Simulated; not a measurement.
According to DFT-LDA with PAW potentials, NiTe2 in the CdI2 type structure (P-3m1) relaxes to a = 3.795 Å, c = 5.113 Å. Ni has 6 nearest neighbours from 2.54 Å (octahedral); Te has 3 nearest neighbours from 2.54 Å (trigonal pyramidal). Its formation energy from the elements is -271 meV/atom, with no fitted shifts.

Electronic character: metallic (no gap).

An equation-of-state fit gives a bulk modulus of 65.2 GPa. The highest mode at Γ lies at 228 cm⁻¹.

The first step of the workflow began from a Materials Project structure, measured or hypothetical; the Crystallography Open Database files this formula in space group No. 164, but the cells were not matched. Its standing as an ambient phase is unchecked. The LDA relaxation kept the symmetry of its start; of distortions, only those at the zone centre were tested. No spin polarisation was allowed. A crystal of weakly bound layers computed without a dispersion correction: the cell and the soft elastic constants depend strongly on that. As this level gives no gap, phonon frequencies hold no LO–TO term and depend on the k-mesh and smearing (Fermi–Dirac, 0.1 eV here). The references are the lowest solids computed at this level, not always the standard phases. Scalar-relativistic: spin–orbit coupling is off unless named, which matters more the heavier the elements.

Potentials: the later of the program's two PAW sets.
